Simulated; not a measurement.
Question: TiTe2 (CdI2 type, P-3m1) is relaxed with PBE+D3(BJ) (plane waves, PAW). What lattice parameters of the conventional cell result?

Answer: a = 3.698 Å, c = 6.383 Å.

Question: Give the free coordinates with the occupied sites.

Answer: In one choice of origin and axes:

| atom | site | symmetry | x | y | z |
|---|---|---|---|---|---|
| Ti | 1a | -3m. | 0.0000 | 0.0000 | 0.0000 |
| Te | 2d | 3m. | 0.6667 | 0.3333 | 0.2711 |

Question: Is it a metal or does it have a gap at this level?

Answer: No gap at this level.

The cell was relaxed with PBE+D3(BJ) under the symmetry of its start. No spin polarisation was allowed. Scalar-relativistic: spin–orbit coupling is off unless named, which matters more the heavier the elements.

Potentials: the later of the program's two PAW sets.
